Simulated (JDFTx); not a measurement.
An input for JDFTx (a modified build) (MgO(100), CANDLE, water, 1 M NaF; bohr, hartree) and the course of its log:

```
lattice \
  5.6041828312 0.0000000000 0.0000000000 \
  0.0000000000 5.6041828312 0.0000000000 \
  0.0000000000 0.0000000000 42.1408925792
coords-type Lattice
ion Mg 0.5000000000 0.5000000000 -0.1436032478 0
ion Mg 0.0000000000 0.0000000000 -0.0484118350 0
ion Mg 0.5000000000 0.5000000000 0.0484118350 0
ion Mg 0.0000000000 0.0000000000 0.1436032478 0
ion O 0.0000000000 0.0000000000 -0.1457399197 0
ion O 0.5000000000 0.5000000000 -0.0480052584 0
ion O 0.0000000000 0.0000000000 0.0480052584 0
ion O 0.5000000000 0.5000000000 0.1457399197 0
ion-species pseudo/mg_pbe_v1.4.upf
ion-species pseudo/o_pbe_v1.2.upf
elec-cutoff 20 100
elec-ex-corr gga-PBE
coulomb-interaction Slab 001
coulomb-truncation-embed 0 0 0
kpoint-folding 6 6 1
elec-smearing Fermi 0.003
elec-n-bands 39
target-mu -0.016170
electronic-scf nIterations 100 energyDiffThreshold 1e-07
fluid LinearPCM
pcm-variant CANDLE
fluid-solvent H2O
fluid-cation Na+ 1
fluid-anion F- 1
fluid-minimize nIterations 400 knormThreshold 1e-11
wavefunction read f0.wfns
elec-initial-eigenvals f0.eigenvals
elec-initial-fillings read f0.fillings
fluid-initial-state f0.fluidState
dump-name f0_u0.$VAR
dump End State Ecomponents EigStats BandEigs Forces ElecDensity IonicPositions Fillings Kpoints Dtot FluidDebug BoundCharge FluidDensity
```

```
[one cycle in 5 is shown, and the last three; fluid-solver lines are left out]
	FillingsUpdate:  mu: -0.016170000  nElectrons: 64.084403
SCF: Cycle:  0   G: -314.421323123143964   dG: -1.403e-03   |Residual|: 4.250e-03   |deigs|: 2.654e-09
	FillingsUpdate:  mu: -0.016170000  nElectrons: 64.109462
SCF: Cycle:  5   G: -314.420166189207748   dG: +1.062e-04   |Residual|: 7.059e-03   |deigs|: 3.207e-04
	FillingsUpdate:  mu: -0.016170000  nElectrons: 64.127685
SCF: Cycle: 10   G: -314.421698145504706   dG: -4.734e-04   |Residual|: 6.290e-03   |deigs|: 1.710e-03
	FillingsUpdate:  mu: -0.016170000  nElectrons: 64.112400
SCF: Cycle: 15   G: -314.422206758219772   dG: -2.176e-04   |Residual|: 5.459e-03   |deigs|: 2.378e-03
	FillingsUpdate:  mu: -0.016170000  nElectrons: 64.078989
SCF: Cycle: 20   G: -314.421132200783632   dG: -1.522e-05   |Residual|: 5.272e-03   |deigs|: 1.736e-04
	FillingsUpdate:  mu: -0.016170000  nElectrons: 64.116638
SCF: Cycle: 25   G: -314.420015676743390   dG: -9.599e-05   |Residual|: 5.681e-03   |deigs|: 7.475e-04
	FillingsUpdate:  mu: -0.016170000  nElectrons: 64.069416
SCF: Cycle: 30   G: -314.420766621807388   dG: +1.646e-04   |Residual|: 4.050e-03   |deigs|: 2.034e-03
	FillingsUpdate:  mu: -0.016170000  nElectrons: 64.086112
SCF: Cycle: 35   G: -314.421190446240416   dG: -3.676e-04   |Residual|: 4.864e-03   |deigs|: 1.753e-03
	FillingsUpdate:  mu: -0.016170000  nElectrons: 64.097302
SCF: Cycle: 40   G: -314.420697895520050   dG: -1.014e-04   |Residual|: 4.420e-03   |deigs|: 1.730e-03
	FillingsUpdate:  mu: -0.016170000  nElectrons: 64.092039
SCF: Cycle: 45   G: -314.419400755916627   dG: +4.920e-04   |Residual|: 6.944e-03   |deigs|: 5.015e-03
	FillingsUpdate:  mu: -0.016170000  nElectrons: 64.089362
SCF: Cycle: 50   G: -314.419364471845711   dG: +3.363e-04   |Residual|: 7.326e-03   |deigs|: 5.173e-03
	FillingsUpdate:  mu: -0.016170000  nElectrons: 64.096600
SCF: Cycle: 55   G: -314.419455743983860   dG: +4.457e-04   |Residual|: 6.948e-03   |deigs|: 1.297e-03
	FillingsUpdate:  mu: -0.016170000  nElectrons: 64.119180
SCF: Cycle: 60   G: -314.422537847718672   dG: -9.244e-04   |Residual|: 5.975e-03   |deigs|: 2.913e-03
	FillingsUpdate:  mu: -0.016170000  nElectrons: 64.627945
SCF: Cycle: 65   G: -314.436169243928305   dG: -3.512e-04   |Residual|: 3.384e-02   |deigs|: 3.935e-03
	FillingsUpdate:  mu: -0.016170000  nElectrons: 64.076379
SCF: Cycle: 70   G: -314.420550250838744   dG: +3.483e-04   |Residual|: 4.313e-03   |deigs|: 2.385e-03
	FillingsUpdate:  mu: -0.016170000  nElectrons: 64.093491
SCF: Cycle: 75   G: -314.420726006417055   dG: +2.364e-04   |Residual|: 4.210e-03   |deigs|: 1.209e-03
	FillingsUpdate:  mu: -0.016170000  nElectrons: 64.074415
SCF: Cycle: 80   G: -314.421157008453804   dG: -1.292e-04   |Residual|: 4.756e-03   |deigs|: 9.970e-04
	FillingsUpdate:  mu: -0.016170000  nElectrons: 64.086056
SCF: Cycle: 85   G: -314.421324431924006   dG: -3.656e-04   |Residual|: 3.957e-03   |deigs|: 1.710e-03
	FillingsUpdate:  mu: -0.016170000  nElectrons: 64.093119
SCF: Cycle: 90   G: -314.420661520130977   dG: +9.273e-03   |Residual|: 4.765e-03   |deigs|: 3.433e-02
	FillingsUpdate:  mu: -0.016170000  nElectrons: 64.507721
SCF: Cycle: 95   G: -314.434935833861118   dG: -1.454e-02   |Residual|: 2.694e-02   |deigs|: 2.031e-02
	FillingsUpdate:  mu: -0.016170000  nElectrons: 64.519979
SCF: Cycle: 97   G: -314.435393449619255   dG: -2.214e-04   |Residual|: 2.807e-02   |deigs|: 5.516e-04
	FillingsUpdate:  mu: -0.016170000  nElectrons: 64.648696
SCF: Cycle: 98   G: -314.436225002954984   dG: -8.316e-04   |Residual|: 3.571e-02   |deigs|: 7.042e-03
	FillingsUpdate:  mu: -0.016170000  nElectrons: 64.517983
SCF: Cycle: 99   G: -314.435316711779308   dG: +9.083e-04   |Residual|: 2.812e-02   |deigs|: 7.113e-03
SCF: None of the convergence criteria satisfied after 100 iterations.
IonicMinimize: Iter:   0  G: -314.435316711779308  |grad|_K:  0.000e+00
IonicMinimize: Converged (|grad|_K<1.000000e-04).
```

This run gave no converged result. The electronic loop ended without meeting its threshold, so the last energy, electron count and forces aren't results.
